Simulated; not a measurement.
A starting guess for C:

```
CELL_PARAMETERS angstrom
      3.90545     0.00000     0.00000
      0.00000     3.90545     0.00000
      0.00000     0.00000     3.90545
ATOMIC_POSITIONS crystal
  C  0.25000 0.00000 0.50000
  C  0.75000 0.00000 0.50000
  C  0.00000 0.50000 0.25000
  C  0.00000 0.50000 0.75000
  C  0.50000 0.25000 0.00000
  C  0.50000 0.75000 0.00000
  C  0.00000 0.00000 0.00000
  C  0.50000 0.50000 0.50000
```

Problem. What pressure does PBE+D3(BJ) (plane waves, PAW) find here?

Solution. 1.3 GPa.

Problem. Cell and atoms are relaxed under the start's symmetry. What changes?

Solution. The volume grows by 1.2 % and the energy changes by 0 meV/atom; space group Pm-3n. Structure at the end of this first relaxation, on a coarse k-mesh:
```
CELL_PARAMETERS angstrom
      3.92066     0.00000     0.00000
      0.00000     3.92066     0.00000
      0.00000     0.00000     3.92066
ATOMIC_POSITIONS crystal
  C  0.25000 0.00000 0.50000
  C  0.75000 0.00000 0.50000
  C  0.00000 0.50000 0.25000
  C  0.00000 0.50000 0.75000
  C  0.50000 0.25000 0.00000
  C  0.50000 0.75000 0.00000
  C  0.00000 0.00000 0.00000
  C  0.50000 0.50000 0.50000
```

A made-up cell: these elements were put on the sites of a structure type; neither database checked (COD, Materials Project) lists it. It is not the phase usual at ambient conditions (space group No. 194, 227). The PBE+D3(BJ) relaxation kept the symmetry of its start; whether a distortion lowers the energy is not shown. The relaxed geometry lies near a switch in the D3 correction, whose coefficients depend on how many neighbours an atom counts as bonded, so the small pressure and volume change may partly be artefacts of the correction.

Potentials: the earlier of the program's two PAW sets.
